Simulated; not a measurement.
LaScO3 in space group Pnma (No. 62; La on 4c, O on 8d, Sc on 4b, O on 4c) under volume change, r²SCAN in a plane-wave PAW code, shape and atoms relaxed at each volume.

| V (Å³/atom) | E − E(relaxed) (meV/atom) | P (GPa) | gap on the k-mesh (eV) |
|---|---|---|---|
| 12.124 | 66.1 | 19.15 | 4.63 |
| 12.524 | 27.8 | 11.75 | 4.60 |
| 12.923 | 6.6 | 5.41 | 4.55 |
| 13.323 | 0.0 | 0.00 | 4.50 |
| 13.723 | 5.9 | -4.63 | 4.44 |
| 14.122 | 22.5 | -8.56 | 4.38 |
| 14.522 | 48.2 | -11.90 | 4.32 |

What does a third-order Birch–Murnaghan fit give for V₀, B₀ and B′?

V₀ = 13.32 Å³/atom, B₀ = 166 GPa, B′ = 4.3.

How does the gap respond to pressure near equilibrium?

dE_g/d ln V ≈ -1.8 eV, so dE_g/dP = −(dE_g/d ln V)/B₀ ≈ 11 meV/GPa (for the gap sampled on this mesh).

The r²SCAN relaxation kept the symmetry of its start. No spin polarisation was allowed. Scalar-relativistic: spin–orbit coupling is off unless named, which matters more the heavier the elements.

Potentials: the later of the program's two PAW sets.
